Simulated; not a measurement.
**Relaxation: CrClO**

The command:

```bash
dft run input.yaml --threads 2 --pin off --max-ram 4096MiB --backend cpu --events-out ev --progress --plain --runs-dir out
```

The input file (plane waves):

```yaml
crystal:
  lattice:
    - [3.62919239, 0.0, 0.0]
    - [0.0, 3.6191676, 0.0]
    - [0.0, 0.0, 15.37895407]
  atoms:
    - { symbol: Cr, position: [0.0, 0.5, 0.035], spin: 3.0 }
    - { symbol: Cr, position: [0.0, 0.5, 0.535], spin: 3.0 }
    - { symbol: Cr, position: [0.5, 0.0, 0.465], spin: 3.0 }
    - { symbol: Cr, position: [0.5, 0.0, 0.965], spin: 3.0 }
    - { symbol: O, position: [0.0, 0.0, 0.47] }
    - { symbol: O, position: [0.0, 0.0, 0.97] }
    - { symbol: O, position: [0.5, 0.5, 0.03] }
    - { symbol: O, position: [0.5, 0.5, 0.53] }
    - { symbol: Cl, position: [0.0, 0.0, 0.15] }
    - { symbol: Cl, position: [0.0, 0.0, 0.65] }
    - { symbol: Cl, position: [0.5, 0.5, 0.35] }
    - { symbol: Cl, position: [0.5, 0.5, 0.85] }
  symmetry: { detect: false, time_reversal: true }
kpoints:
  mp_grid: { grid: [5, 5, 2], shift: [0, 0, 0] }
magnetization:
  spin_polarized: true
scf:
  occupations: { method: methfessel_paxton, width: 0.1688 }
  lower_state_search: "off"
hamiltonian:
  pseudopotentials: { kind: paw }
  xc: r2scan
basis:
  ecutwfc: 500
  fft_grid_basis: typed
relax:
  max_steps: 40
  cell: { p_target: 0.0 }
  f_tol: 0.03
output:
  forces: true
  stress: true
  eigenvalues: true
  bader: true
  populations: true
  elf: true
  write_potential: true
  volumetric_format: npy
  dos:
    e_range: [-12, 8]
    de: 0.05
    projected: { site_lists: { Cl: [Cl], Cr: [Cr], O: [O] } }
  write_density: true
checkpoint:
  read: saved_state
```

Origin of the cell: a known structure type with other elements, at an estimated volume, so it need not be a known compound.

The saved state is a converged single point of the same cell, with its larger moments on Cr1 up, Cr2 up, Cr3 down, Cr4 down.

The program first moved the atoms by about 0.01 Å at random, to leave a saddle point that the symmetry would hold.

Excerpt of the output:

```
SCF iter   1: F=—  HF=-20147.496495 eV  Δρ=7.49e-3  dr2=1.84e-2  dr2_τ=3.36e-2  dr2_m=6.35e-2  M=0.000 μB ∫|m|=12.053 μB
SCF iter   2: F=—  HF=-20148.406019 eV  S|Δr|=    0.00e0  Δρ=2.93e-3  dr2=5.15e-3  dr2_τ=4.53e-3  dr2_m=4.83e-4  M=0.000 μB ∫|m|=12.054 μB  κ⁻¹=1.0e0(r=1)
SCF iter   3: F=—  HF=-20148.476059 eV  S|Δr|=    0.00e0  Δρ=2.00e-3  dr2=2.28e-3  dr2_τ=1.89e-3  dr2_m=1.20e-4  M=0.000 μB ∫|m|=12.056 μB  defer=12  κ⁻¹=6.6e-2(r=2)
SCF iter   4: F=—  HF=-20148.519154 eV  S|Δr|=    0.00e0  Δρ=3.72e-4  dr2=2.03e-4  dr2_τ=5.86e-5  dr2_m=7.54e-6  M=-0.000 μB ∫|m|=12.060 μB  defer=32  κ⁻¹=3.3e-3(r=3)
SCF iter   5: F=—  HF=-20148.520069 eV  S|Δr|=    0.00e0  Δρ=9.61e-5  dr2=3.10e-5  dr2_τ=2.45e-6  dr2_m=5.40e-6  M=0.000 μB ∫|m|=12.061 μB  defer=32
SCF iter   6: F=—  HF=-20148.520017 eV  S|Δr|=    0.00e0  Δρ=6.21e-5  dr2=1.38e-5  dr2_τ=9.32e-7  dr2_m=2.87e-6  M=0.000 μB ∫|m|=12.061 μB  defer=32  κ⁻¹=1.0e0(r=1)
SCF iter   7: F=—  HF=-20148.520043 eV  S|Δr|=    0.00e0  Δρ=3.94e-5  dr2=7.28e-6  dr2_τ=3.43e-7  dr2_m=1.17e-6  M=0.000 μB ∫|m|=12.062 μB  defer=32  κ⁻¹=1.1e-1(r=2)
SCF iter   8: F=—  HF=-20148.520059 eV  S|Δr|=    0.00e0  Δρ=9.44e-6  dr2=8.72e-7  dr2_τ=1.42e-8  dr2_m=4.39e-8  M=0.000 μB ∫|m|=12.063 μB  defer=32  κ⁻¹=9.4e-3(r=3)
SCF iter   9: F=—  HF=-20148.520059 eV  S|Δr|=    0.00e0  Δρ=7.72e-6  dr2=2.38e-7  dr2_τ=1.57e-8  dr2_m=3.43e-8  M=0.000 μB ∫|m|=12.063 μB  defer=32  κ⁻¹=4.0e-3(r=4)
SCF iter  10: F=-20148.520060 eV  HF=-20148.520060 eV  S|Δr|=    0.00e0  Δρ=3.61e-6  dr2=4.96e-8  dr2_τ=3.17e-9  dr2_m=8.53e-9  M=0.000 μB ∫|m|=12.064 μB
relax step   1: F+E_penalty+E_count = -20148.469504 eV  Δ(F+E_penalty+E_count) = +0.000e0 eV  max|allowed force component| = 3.311e0 eV/Å  Δτ_max = 0.0000 Å  P = +6.066 GPa  Ω = 201.997 Å³  ( […]
relax step   2: F+E_penalty+E_count = -20151.336762 eV  Δ(F+E_penalty+E_count) = -2.867e0 eV  max|allowed force component| = 2.032e0 eV/Å  Δτ_max = 0.1169 Å  P = +2.266 GPa  Ω = 199.596 Å³  e […]
relax step   3: F+E_penalty+E_count = -20152.687433 eV  Δ(F+E_penalty+E_count) = -1.351e0 eV  max|allowed force component| = 8.843e-1 eV/Å  Δτ_max = 0.1360 Å  P = +2.138 GPa  Ω = 197.102 Å³ […]
relax step   4: F+E_penalty+E_count = -20152.826222 eV  Δ(F+E_penalty+E_count) = -1.388e-1 eV  max|allowed force component| = 2.130e-1 eV/Å  Δτ_max = 0.0631 Å  P = +3.679 GPa  Ω = 194.063 Å³ […]
relax step   5: F+E_penalty+E_count = -20152.972408 eV  Δ(F+E_penalty+E_count) = -1.462e-1 eV  max|allowed force component| = 1.175e-1 eV/Å  Δτ_max = 0.0872 Å  P = +0.751 GPa  Ω = 191.924 Å³ […]
relax step   6: F+E_penalty+E_count = -20152.983805 eV  Δ(F+E_penalty+E_count) = -1.140e-2 eV  max|allowed force component| = 6.497e-3 eV/Å  Δτ_max = 0.0503 Å  P = +0.050 GPa  Ω = 196.232 Å³ […]
relax step   7: F+E_penalty+E_count = -20152.983832 eV  Δ(F+E_penalty+E_count) = -2.734e-5 eV  max|allowed force component| = 3.531e-3 eV/Å  Δτ_max = 0.0122 Å  P = +0.011 GPa  Ω = 197.216 Å³ […]
relax step   8: F+E_penalty+E_count = -20152.983703 eV  Δ(F+E_penalty+E_count) = +1.295e-4 eV  max|allowed force component| = 2.701e-3 eV/Å  Δτ_max = 0.0062 Å  P = +0.005 GPa  Ω = 197.593 Å³ […]
relax step   9: F+E_penalty+E_count = -20152.983403 eV  Δ(F+E_penalty+E_count) = +2.994e-4 eV  max|allowed force component| = 2.615e-3 eV/Å  Δτ_max = 0.0000 Å  P = +0.002 GPa  Ω = 197.593 Å³  stress off target by 3.50e-2 GPa […]
WARN: the relaxation ended near the 16 symmetry operations of its rattled start. A stable structure does so, and so can a saddle point along a move or strain that wasn't checked. `relax.rando […]
the starting moments were not kept: 2 of 4 ended reversed and 2 kept their direction, counting a site from 0.1 of the cell's largest site moment. The largest reversed, site 3 (counted from 0, […]
SCF 10 converged in 7 iterations: F = -20152.983403 eV  dr2 = 9.68e-11
basis re-selected at this cell: Δ(F+E_penalty+E_count) = +2.994e-4 eV, ΔP = -0.003 GPa vs the last step (what re-selecting the basis moved, of the pressure what is left beyond the Pulay corre […]
SCF converged after 7 iterations
Stability not checked: this state was not tested for a lower state beside it, because cold or Methfessel-Paxton smearing, or corrected tetrahedra, fill the levels in a way that the test cannot read (fill_not_monotonic; […]
Magnetization: 0.0000 μB (54.0000 up, 54.0000 down)
Absolute magnetization: 12.3206 μB (∫|ρ↑−ρ↓|, with the PAW one-centre terms)
Spin contamination: 6.0169 ħ² per cell (⟨S²⟩ above its minimum at these occupations)
Per-site moments (μB) at R_I (Å): [(2.415072, 0.815881), (2.415081, 0.815882), (-2.415069, 0.815879), (-2.415078, 0.815881), (-0.012372, 0.815879), (-0.012370, 0.815881), (0.012371, 0.815881) […]
Free energy (F): -20152.983403 eV
Harris-Foulkes:  -20152.983403 eV  (|F-HF|=1.71e-10)
Internal energy: -20152.983403 eV  (E = F + TS)
E sigma→0 (E₀):  -20152.983403 eV
Fermi energy:    6.903238 eV
--- Per-component energies (eV) ---
  E_band       = -1493.952888
  E_kinetic    = 2708.827346
  E_local      = -16892.962611  (includes V_loc(G=0)·N_el)
  E_nonlocal   = 629.558314
  E_hartree    = 7413.243941
  E_xc         = -1255.481126
  E_vxc        = -1752.006500  (∫ρ·V_xc dr)
  E_paw        = -8121.951502  (= ΣΔE_a)
  E_vpaw       = -1118.037706  (= ΣTr[D̂ρ^β])
  E_aug_tail   = 0.004961  (compensation charges beyond the density's cutoff)
  E_vtau       = 104.174845  (kinetic-family band-sum trace: ∫τ·v_τ [+ j·A + Jᵃ·Aᵃ] dr)
  E_ewald      = -4632.460026
  E_core_change = -1.762700  (= ΣΔE_core)
  E_smearing   = 0.000000  (= −TS)
  Σ components = -20152.983403   (vs F -20152.983403, Δ=0.00e0)
--- Forces (eV/Å), atoms counted from 1 ---
  atom   1  Cr     0.000047     0.000232     0.002228
  atom   2  Cr    -0.000056    -0.000129     0.002484
  atom   3  Cr    -0.000154    -0.000111    -0.002267
  atom   4  Cr    -0.000071    -0.000059    -0.002616
  atom   5  O     -0.000114     0.000009    -0.001127
  atom   6  O      0.000041    -0.000078    -0.001266
  atom   7  O      0.000103     0.000086     0.001172
  atom   8  O      0.000015    -0.000025     0.001332
  atom   9  Cl    -0.000026    -0.000073    -0.001223
  atom  10  Cl    -0.000032     0.000009    -0.001718
  atom  11  Cl     0.000114     0.000026     0.001215
  atom  12  Cl     0.000083     0.000083     0.001778
  max |Σ_I F_I| component: 4.89e-5 eV/Å
--- Stress (GPa, compression-positive) ---
        0.034995      -0.000002      -0.000296
       -0.000002      -0.028735      -0.000024
       -0.000296      -0.000024      -0.001632
  P = ⅓ Tr σ = 0.0015 GPa (0.015 kbar)
--- Relaxed structure (8 steps of the walk, 8 accepted, 1 SCFs on fresh bases) ---
  F+E_penalty+E_count = -20152.983403 eV   max|allowed force component| = 2.615e-3 eV/Å   (the final SCF, on the basis selected at the relaxed cell)
  cell:  # Å, volume = 197.5929 Å³
    - [3.872562, 1.095e-7, 1.448e-5]
    - [1.092e-7, 3.195227, -2.371e-5]
    - [6.139e-5, -0.000101, 15.968758]
  atoms:
    - { symbol: Cr, position: [-0.000426, 0.500471, 0.051687] }
    - { symbol: Cr, position: [0.000116, 0.500940, 0.551700] }
    - { symbol: Cr, position: [0.500118, 0.000932, 0.448486] }
    - { symbol: Cr, position: [0.499577, 0.000469, 0.948473] }
    - { symbol: O, position: [0.000120, 0.000932, 0.473762] }
    - { symbol: O, position: [-0.000425, 0.000472, 0.973749] }
    - { symbol: O, position: [0.499573, 0.500472, 0.026412] }
    - { symbol: O, position: [0.500118, 0.500937, 0.526425] }
    - { symbol: Cl, position: [-0.000411, 0.000489, 0.157615] }
    - { symbol: Cl, position: [9.996e-5, 0.000940, 0.657631] }
    - { symbol: Cl, position: [0.500083, 0.500918, 0.342559] }
    - { symbol: Cl, position: [0.499580, 0.500463, 0.842543] }
--- Löwdin populations: 12 sites ---
  site symbol       q [e]    m [muB]
     0     Cr     12.7630     2.8231
     1     Cr     12.7630     2.8231
     2     Cr     12.7630    -2.8231
     3     Cr     12.7630    -2.8231
     4      O      6.7949    -0.0168
     5      O      6.7949    -0.0168
     6      O      6.7949     0.0168
     7      O      6.7949     0.0168
     8     Cl      7.2925     0.0196
     9     Cl      7.2925     0.0196
    10     Cl      7.2925    -0.0196
    11     Cl      7.2925    -0.0196
  spilling = 0.005540 (of n_electrons = 108.000000)
--- Bader charges: 12 sites ---
  site symbol  charge [e]  shift [e]    m [muB]
     0     Cr      1.7828     0.0004     2.8020
     1     Cr      1.7828     0.0004     2.8020
     2     Cr      1.7828     0.0004    -2.8020
     3     Cr      1.7828     0.0004    -2.8020
     4      O     -1.2171     0.0008    -0.0205
     5      O     -1.2171     0.0008    -0.0205
     6      O     -1.2171     0.0008     0.0205
     7      O     -1.2171     0.0008     0.0205
     8     Cl     -0.5657     0.0004     0.0541
     9     Cl     -0.5657     0.0004     0.0541
    10     Cl     -0.5657     0.0004    -0.0541
    11     Cl     -0.5657     0.0004    -0.0541
  estimated error of the sums over rays = 2.5e-4 e
```

Before:

Space group Pmmn (No. 59); the run's cell has a = 3.629 Å, b = 3.619 Å, c = 15.379 Å, α = 90.00°, β = 90.00°, γ = 90.00°. Shortest distances: Cr–O 1.82 Å, Cl–Cr 2.53 Å, O–O 2.72 Å, Cl–O 2.77 Å, Cr–Cr 2.78 Å.

After:

Space group Pmmn (No. 59); the run's cell has a = 3.873 Å, b = 3.195 Å, c = 15.969 Å, α = 90.00°, β = 90.00°, γ = 90.00°. Shortest distances: Cr–O 1.98 Å, Cl–Cr 2.33 Å, O–O 2.65 Å, Cl–O 2.94 Å, Cr–Cr 3.00 Å, Cl–Cl 3.20 Å.

```yaml
Free_energy_lowered_by: 376.2 meV/atom
Volume_change: -2.18 %
Final_pressure: 0.00 GPa
Relaxation_steps_listed: 9
Gap_on_the_mesh: 2.17 eV
Site_moments_at_the_end_small_spheres_which_read_low: Cr1 +2.4, Cr2 +2.4, Cr3 -2.4, Cr4 -2.4 μB
Total_moment: 0.00 μB
```

Caveats: a starting moment was lost; the displaced walk ended near the symmetry of the start; the magnetic state was chosen at the start cell and may not be the lowest after relaxing; the program displaced the start to leave a saddle point; wide smearing.

It ran for 670 s of wall time on 2 CPU thread(s) of a shared host, from a saved density.
